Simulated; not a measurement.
Cu (fcc (Cu type), Fm-3m) at seven volumes, plane-wave PAW PBEsol, scaled uniformly. One row is withheld.

```
V (Å³/atom)  P (GPa)
-----------  -------
10.293         20.06
10.632         12.13
10.971          5.52
11.311          0.00
11.650         -4.61
11.989             ?
12.329        -11.66
```

Q: Fit the shown pressures and predict the withheld one.

A: Third-order Birch–Murnaghan: P = (3/2)B₀(x^(7/2) − x^(5/2))[1 + (3/4)(B′ − 4)(x − 1)] with x = (V₀/V)^(2/3). Least squares on the six rows gives V₀ = 11.311 Å³/atom, B₀ = 167.8 GPa, B′ = 5.02. At V = 11.989, x = 0.9619 and P = -8.44 GPa. The run itself gave -8.46 GPa.

The PBEsol relaxation kept the symmetry of its start. The run is not spin-polarised.

Potentials: the earlier of the program's two PAW sets. The files were generated under PBE; for other functionals the program regenerates the frozen cores, and for LDA and PBEsol the local potential too.
